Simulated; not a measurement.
Starting cell, HgS (zinc blende):

```yaml
crystal:
  lattice:
    - [0.00000, 2.96417, 2.96417]
    - [2.96417, 0.00000, 2.96417]
    - [2.96417, 2.96417, 0.00000]
  atoms:
    - { symbol: S, position: [0.75000, 0.75000, 0.75000] }
    - { symbol: Hg, position: [0.00000, 0.00000, 0.00000] }
```

In each cell atom 2 (Hg, nearest neighbour S at 2.567 Å; its periodic images, 4.2 Å or more away, move with it) moves by s·(0.577, 0.577, 0.577) (along Cartesian [111]), the rest being held.

Computed with r2SCAN (plane waves to 500 eV, PAW, scalar-relativistic). k mesh 8×8×8 (Γ-centred), Fermi-Dirac smearing 0.05 eV. Energies are smeared free energies. With partly filled bands, energies and forces of such displacements shift with the k mesh and the smearing. At this level the bands of HgS touch or barely overlap. HgS was relaxed with its symmetry unable to fall. Spin-orbit coupling is left out, though Hg is heavy. The zero of ΔE is the undisplaced structure. The last digit holds for this mesh only.

```json
[
 {"s (Å)": "-0.260", "ΔE (meV/cell)": "156.2"},
 {"s (Å)": "-0.208", "ΔE (meV/cell)": "88.4"},
 {"s (Å)": "-0.156", "ΔE (meV/cell)": "43.9"},
 {"s (Å)": "-0.104", "ΔE (meV/cell)": "17.3"},
 {"s (Å)": "-0.052", "ΔE (meV/cell)": "3.8"},
 {"s (Å)": "0.000", "ΔE (meV/cell)": "0.0"},
 {"s (Å)": "0.052", "ΔE (meV/cell)": "3.1"},
 {"s (Å)": "0.104", "ΔE (meV/cell)": "11.1"},
 {"s (Å)": "0.156", "ΔE (meV/cell)": "22.8"},
 {"s (Å)": "0.208", "ΔE (meV/cell)": "withheld"},
 {"s (Å)": "0.260", "ΔE (meV/cell)": "53.4"}
]
```

Q: Fit a polynomial form (powers 2, 3, 4) to the given rows and predict ΔE at s = 0.208.

A: Least squares on the 10 given rows: ΔE = (1261)·s² + (-2912)·s³ + (4270)·s⁴, in meV/cell with s in Å; root-mean-square residual 0.29 meV/cell. At 0.208 the fit gives 36.3 meV/cell; the calculation gives 37.1 meV/cell, so the interpolation is off by -0.8 (-2.2 %). The quadratic term alone would give 54.6 meV/cell.

(A displaced cell: forces are minus the slopes of the energy, force constants its curvatures, and phonons follow from these.)
